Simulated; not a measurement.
**Energy landscape of Mn3N2**

6 relaxations of Mn3N2 ended in two structure types, listed below as 4 entries by spin state. All values below come from PBEsol (plane waves to 420 eV, PAW, scalar-relativistic).

```csv
#,space group,Pearson,type,E − E(lowest) (eV/atom),V (Å³/atom),runs ending here,spin order
1,I4/mmm,tI10,–,0.00,9.25,1,ferromagnetic
2,P-3m1,hP5,–,0.00,8.74,3,antiferromagnetic in a cell of 10 atoms
3,P-3m1,hP5,–,0.08,8.69,1,non-magnetic
4,I4/mmm,tI10,–,0.09,8.41,1,non-magnetic
```

All are gapless at this level. I4/mmm, tI10, ferromagnetic is the lowest among the structures calculated here, level within the accuracy with P-3m1, hP5, antiferromagnetic in a cell of 10 atoms. No antiferromagnetic order is listed for I4/mmm, though real Mn3N2 of this structure is antiferromagnetic, so the order of the two types isn't settled here.

```cif
data_Mn6N4
_chemical_formula_sum 'Mn6 N4'
_space_group_name_H-M_alt 'I4/mmm'
_space_group_IT_number 139
_space_group_name_Hall '-I 4 2'
_cell_length_a 2.79428
_cell_length_b 2.79428
_cell_length_c 11.85030
_cell_angle_alpha 90.000
_cell_angle_beta 90.000
_cell_angle_gamma 90.000
loop_
_atom_site_label
_atom_site_type_symbol
_atom_site_symmetry_multiplicity
_atom_site_Wyckoff_symbol
_atom_site_fract_x
_atom_site_fract_y
_atom_site_fract_z
_atom_site_occupancy
Mn1 Mn 4 e 0.00000 0.00000 0.32127 1
Mn2 Mn 2 a 0.00000 0.00000 0.00000 1
N1 N 4 e 0.00000 0.00000 0.15669 1
```
(The calculation used a cell of 5 atoms; values per cell refer to that cell.)

Each run could gain symmetry but not lose that of its start, so entries can be saddle points. Both structure types come from a database; entries 3 and 4 are the same two types relaxed without spin. The runs counted under entry 2 include a ferrimagnetic one in the cell of 5 atoms, which lies about 0.01 eV/atom higher. Energies are at zero temperature and pressure, without zero-point motion. Spin states reached: ferromagnetic, ferrimagnetic, antiferromagnetic, non-magnetic; the non-magnetic ones ran without spin; spin orders were not searched systematically.
